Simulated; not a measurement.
# Formation energy of BiF3-type PaGa3

Level of theory: DFT, PBEsol, scalar-relativistic, collinear spin; plane waves to 420 eV with PAW datasets, 8×8×8 k-mesh, Gaussian smearing of 0.05 eV; PAW files: the program's generated set soft_2.

The cell came from substitution into a structure type; no database entry of this phase was matched, which doesn't show that none exists.

Symmetry: Fm-3m, No. 225, cubic system. The conventional cell has a = 6.717 Å, b = 6.717 Å, c = 6.717 Å, α = 90.00°, β = 90.00°, γ = 90.00°. Pa (site symmetry m-3m) is surrounded by 8 Ga at 2.91 Å. Ga (site symmetry m-3m) is surrounded by 8 Ga at 2.91 Å. Around Ga (site symmetry -43m) lie 4 Pa at 2.91 Å and 4 Ga at 2.91 Å. (Shells end 15 % past the nearest neighbour.)

The elements were computed in their standard states with the same datasets, cutoff and functional (metals past bismuth relaxed, though not below 94.5 % of their measured volumes, the rest of the way estimated from pressure and bulk modulus). The compound's run is ferromagnetic, with site spin moments Pa 0.24 μB. Absolute energies hang on the potentials; compare differences alone.

Energy of the relaxed cell (4 atoms, smearing extrapolated to zero): -24696.820 eV. Elements, in eV/atom: Pa -13466.883, Ga -3743.203.

Q: What is the formation energy?

A: [-24696.820 − (1 × -13466.883 + 3 × -3743.203)] / 4 = -0.08 eV/atom, or -8 kJ per mole of atoms.

The value is for 0 K, without zero-point energy. A negative value shows stability against the elements alone, not against other compounds or structures.

These numbers lack spin–orbit coupling. Site moments are of spin, integrated over atomic spheres.

Cost: 5 of the runs behind this (inputs of 4 atoms) took 16 to 28 s of wall time each (median 17 s), on 4 threads (processor not recorded). The program was a development build.
